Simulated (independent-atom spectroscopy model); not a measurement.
# TiPOs: electron backscattering and penetration

Material: TiPOs, density 10.743 g/cm³ (from a DFT-relaxed cell). Simulated by single-scattering Monte Carlo in a thick homogeneous target (6000 tracks per energy, so values carry statistical noise): Dirac partial-wave elastic cross sections of free atoms and continuous slowing down by the Joy-Luo formula, without straggling or secondary electrons. Tracks are followed down to 3 % of the beam energy or 100 eV, whichever is larger.

Beam tilt 30° from the normal.

| beam (keV) | backscatter coefficient | mean exit energy / beam energy | depth holding 99 % of tracks (nm) | median deposition depth (nm) | radius holding 90 % of exits (nm) |
| --- | --- | --- | --- | --- | --- |
| 3 | 0.41 | 0.72 | 52 | 14 | 26 |
| 7 | 0.43 | 0.74 | 180 | 49 | 93 |
| 15 | 0.44 | 0.76 | 560 | 160 | 290 |

Run: 0.89 s of CPU time on 1 thread of Intel(R) Xeon(R) Processor @ 2.60GHz (shared host), peak memory 0.87 GiB.
